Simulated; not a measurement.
YbBrO:
```
CELL_PARAMETERS angstrom
      3.75050     0.00000     0.00000
      0.00000     3.75050     0.00000
      0.00000     0.00000     8.44902
ATOMIC_POSITIONS crystal
  Br 0.00000 0.50000 0.67257
  Br 0.50000 0.00000 0.32743
  Yb 0.00000 0.50000 0.13404
  Yb 0.50000 0.00000 0.86596
  O  0.00000 0.00000 0.00000
  O  0.50000 0.50000 0.00000
```
Starting moments (μB, in the order of the atoms Br Br Yb Yb O O): 0.0 0.0 0.9 0.9 0.1 0.1.

This is the r²SCAN+D4-relaxed structure.

Q: All from r²SCAN+D4 (plane waves, PAW), unless another level is named. Estimate the band gap.

A: 0.27 eV (smallest direct gap 0.27 eV).

Q: Next, the weight of the conduction-edge state by species (Voronoi cells)?

A: Yb 98 %.

Q: Where in the Brillouin zone is the valence-band maximum?

A: at Γ.

Space group P4/nmm. The workflow started from an entry of the Crystallography Open Database (COD). Whether it is the stable phase at ambient conditions was not checked. Symmetry was held in the r²SCAN+D4 relaxation; its stability against distortions is not shown here. Spin order of the final state: ferromagnetic, chosen from 2 collinear starts compared on coarse meshes (ties went to the first, and starts can fall back to one state), not a proven ground state. The 4f shell is in the valence, and the state reached may lie above the lowest one. Other orbital occupations within this spin state were not tried. No Hubbard U is applied; without one, the empty Yb 4f states lie too low, so the real gap is likely much larger. Spin–orbit coupling is left out wherever it is not named.

Potentials: the later of the program's two PAW sets.
